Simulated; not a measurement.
Ca3AsN:
```cif
data_AsCa3N
_chemical_formula_sum 'Ca3 As1 N1'
_space_group_name_H-M_alt 'Pm-3m'
_space_group_IT_number 221
_space_group_name_Hall '-P 4 2 3'
_cell_length_a 4.64399
_cell_length_b 4.64399
_cell_length_c 4.64399
_cell_angle_alpha 90.000
_cell_angle_beta 90.000
_cell_angle_gamma 90.000
loop_
_atom_site_label
_atom_site_type_symbol
_atom_site_symmetry_multiplicity
_atom_site_Wyckoff_symbol
_atom_site_fract_x
_atom_site_fract_y
_atom_site_fract_z
_atom_site_occupancy
Ca1 Ca 3 c 0.00000 0.50000 0.50000 1
As1 As 1 a 0.00000 0.00000 0.00000 1
N1 N 1 b 0.50000 0.50000 0.50000 1
```

Relaxed with LDA.

Problem. Decompose the optical modes at the zone centre into irreducible representations, and say which are infrared and Raman allowed.

Solution. Point group m-3m: Γ_opt = 3T1u + T2u. Infrared: T1u. Raman: none.

Problem. Assign frequencies (DFPT, LDA (plane waves, PAW); without the LO–TO term).

Solution. T1u 98, T2u 120, T1u 262, T1u 379 cm⁻¹.

The workflow started from a Materials Project entry (that database holds measured and hypothetical structures alike); the Crystallography Open Database copy checked does not list it. COD files the formula under space group No. 62, so this cell is another polymorph or a model. Whether it is the stable phase at ambient conditions was not checked. Symmetry was held in the LDA relaxation. At this level the phase is dynamically unstable (imaginary phonons).

Potentials: the later of the program's two PAW sets.
